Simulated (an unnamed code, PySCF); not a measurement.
A molecule has these computed properties:

| Property | Value |
|---|---|
| vertical ionisation energy (to the doublet) (RI-MP2/CBS(def2-TZVPPD,def2-QZVPPD)+[CCSD(T)-MP2]/def2-TZVPPD, the unnamed code; geometry B3LYP-D3(BJ)/def2-TZVP (unnamed code). Frozen core, no spin-orbit coupling) | 9.51 eV |
| highest occupied level (PBE/def2-TZVPD, PySCF; gas phase, geometry ωB97X-D3(BJ)/def2-TZVP) | -5.79 eV |
| vertical electron affinity (to the doublet; negative means unbound) (RI-MP2/CBS(def2-TZVPPD,def2-QZVPPD)+[CCSD(T)-MP2]/def2-TZVPPD, the unnamed code; geometry B3LYP-D3(BJ)/def2-TZVP (unnamed code). Frozen core, no spin-orbit coupling) | 0.86 eV |
| highest occupied level (CAM-B3LYP/def2-TZVPD, PySCF; gas phase, geometry PBE0-D3(BJ)/def2-TZVP) | -8.37 eV |
| orbital gap (CAM-B3LYP/def2-TZVPD, PySCF; gas phase, geometry PBE0-D3(BJ)/def2-TZVP) | 6.74 eV |
| dipole moment (CAM-B3LYP/def2-TZVPD, PySCF; gas phase, geometry PBE0-D3(BJ)/def2-TZVP) | 1.06 D |
| mean static polarisability (PBE/def2-TZVPD, PySCF; gas phase, geometry ωB97X-D3(BJ)/def2-TZVP) | 59.7 bohr³ |
| orbital gap (PBE/def2-TZVPD, PySCF; gas phase, geometry ωB97X-D3(BJ)/def2-TZVP) | 2.29 eV |
| mean static polarisability (M06-2X/def2-TZVPD, PySCF; gas phase, geometry ωB97X-D3(BJ)/def2-TZVP) | 57.5 bohr³ |

Question: Identify it.
A) Cl2Se (SMILES Cl[Se]Cl)
B) H2ClSi+ (SMILES [SiH2+]Cl)
C) F3Se+ (SMILES F[Se+](F)F)
D) ClI (SMILES ClI)

Answer: A, Cl2Se (SMILES Cl[Se]Cl). The others differ: ClI (SMILES ClI) has dipole moment 1.28 D (CAM-B3LYP/def2-TZVPD, PySCF; gas phase, geometry B3LYP-D3(BJ)/def2-TZVP) and mean static polarisability 51.1 bohr³ (PBE/def2-TZVPD, PySCF; gas phase, geometry B3LYP-D3(BJ)/def2-TZVP); H2ClSi+ (SMILES [SiH2+]Cl) has highest occupied level -14.63 eV (PBE/def2-TZVPD, PySCF; gas phase, geometry B3LYP-D3(BJ)/def2-TZVP) and highest occupied level -17.34 eV (CAM-B3LYP/def2-TZVPD, PySCF; gas phase, geometry B3LYP-D3(BJ)/def2-TZVP); F3Se+ (SMILES F[Se+](F)F) has highest occupied level -17.34 eV (PBE/def2-TZVPD, PySCF; gas phase, geometry TPSSh-D3(BJ)/def2-SVP) and orbital gap 6.65 eV (PBE/def2-TZVPD, PySCF; gas phase, geometry TPSSh-D3(BJ)/def2-SVP).

The unnamed code is a first-principles code.
